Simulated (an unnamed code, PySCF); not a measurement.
**Question.** Find candidates with orbital gap 5.4 to 8.7 eV (r2SCAN/def2-TZVP, PySCF); atomisation energy 730 to 1000 kcal/mol (CCSD(T)/CBS(cc-pVTZ,cc-pVQZ) + [CCSDT(Q) - CCSD(T)]/cc-pVDZ + core + X2C, the unnamed code).

**Answer.** This is not unique; one that fits is 

```
substance             orbital gap  atomisation energy                                                                                            conditions
--------------------  -----------  ------------------  ----------------------------------------------------------------------------------------------------
C2H6O2 (SMILES OCCO)      7.07 eV      911.5 kcal/mol  gas phase, geometry B3LYP-D3(BJ)/def2-SVP; electronic, to ground-state atoms. No spin-orbit coupling
```

Stability and synthesis are not judged here.
